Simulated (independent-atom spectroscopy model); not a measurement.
Model calculation of the angle-resolved photoelectron peak ratio of a uniform film on a substrate, with effective attenuation lengths from TPP-2M inelastic mean free paths (nominal band gaps) corrected for elastic scattering by the single-scattering albedo, Dirac-Hartree-Slater cross sections, magic-angle geometry in the dipole approximation. Angles are from the surface normal. Film CoSi₂ (4.48 g/cm³) on SiC (3.21 g/cm³), photon energy 9251.7 eV, peaks Co 1s (film) and C 1s (substrate).

Attenuation lengths: 2.46 nm for the film peak in the film, 11.5 nm for the substrate peak in the film and 13.2 nm in the substrate.

Question: The model is R = R∞·[1 − exp(−d/(L_f cos θ))]/exp(−d/(L_s cos θ)), with L_f and L_s the lengths of the film and substrate peaks in the film, and R∞ = 34.88 the ratio of the two bulk signals. How thick is the film?

```
emission angle (°)  film/substrate ratio
                 0                  89.8
                10                  91.2
                20                  95.7
                30                   105
                40                   121
                45                   135
                50                   154
                55                   185
```

Answer: d = 11 nm. At normal emission 1 − exp(−d/L_f) = 0.989 and exp(−d/L_s) = 0.384, which gives R ≈ 89.8.
